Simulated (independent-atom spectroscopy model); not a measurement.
# X-ray reflectivity of GaP / SiO₂

Calculated: specular X-ray reflectivity by Parratt recursion with Névot-Croce roughness and Henke factors; no beam divergence or background; θ is the grazing angle of incidence, not 2θ. Photon energy 10000 eV; layers from the top.

| layer | density (g/cm³) | thickness (nm) | roughness of its top (nm) |
| --- | --- | --- | --- |
| GaP | 3.85 | 5.49 | 0.46 |
| SiO₂ | 2.2 | substrate | 0.76 |

(θ (°), log₁₀ R): (0.100, -0.01), (0.150, -0.02), (0.200, -0.62), (0.250, -1.05), (0.300, -1.37), (0.350, -1.67), (0.400, -1.95), (0.450, -2.25), (0.500, -2.56), (0.550, -2.88), (0.600, -3.20), (0.650, -3.47), (0.700, -3.63), (0.750, -3.69), (0.800, -3.71), (0.850, -3.74), (0.900, -3.80), (0.950, -3.89), (1.000, -4.00), (1.050, -4.14), (1.100, -4.31), (1.150, -4.48), (1.200, -4.66), (1.250, -4.81), (1.300, -4.94), (1.350, -5.03), (1.400, -5.09), (1.450, -5.15), (1.500, -5.21), (1.550, -5.28), (1.600, -5.37), (1.650, -5.48), (1.700, -5.59), (1.750, -5.71), (1.800, -5.84), (1.850, -5.96), (1.900, -6.07), (1.950, -6.17), (2.000, -6.27), (2.050, -6.36)

The reflectivity stays below one half from 0.2° on. Away from its ends the grid shows no minima deeper than 0.02 in log₁₀ R, and log₁₀ R is -6.4 at 2.05°.
